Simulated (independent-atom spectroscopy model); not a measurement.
# X-ray fluorescence of HoSF

Material: HoSF, density 7.422 g/cm³ (from a cell in the Crystallography Open Database). Calculated with the Sherman equation for a thick sample under monochromatic light: primary fluorescence only, ideal detector. Only a fixed set of main lines is modelled (Kα, Kβ; from Sc Lℓ, Lη, Lα, Lβ1-4,6,15, Lγ1-3; from Gd Mα and Mβ, which are rough), and Siegbahn partners within 80 eV are merged at their weighted mean. Lines under 1 keV or 0.3 % are left out.

Conditions: 22.163 keV photons, incidence 45°, take-off 45° from the surface.

```
energy (keV)  assignment  relative intensity  depth (μm)
       1.348    Ho Mα1,2                 1.6        0.62
       5.943       Ho Lℓ                 3.2         3.5
       6.716    Ho Lα1,2               100.0         4.6
       6.790       Ho Lη                 1.7         4.7
       7.471      Ho Lβ4                18.9         5.8
       7.526      Ho Lβ1                81.8         5.9
       7.635      Ho Lβ6                 1.3         6.1
       7.653      Ho Lβ3                27.4         6.1
       7.910   Ho Lβ2,15                24.0         6.5
       8.757      Ho Lγ1                 9.5         3.9
       9.072    Ho Lγ2,3                 6.1         3.2
```

The depth is the 1/e sampling depth of each line in this geometry.

No peak is listed for S, F: its lines are not excited, lie outside the range or fall under the cut.
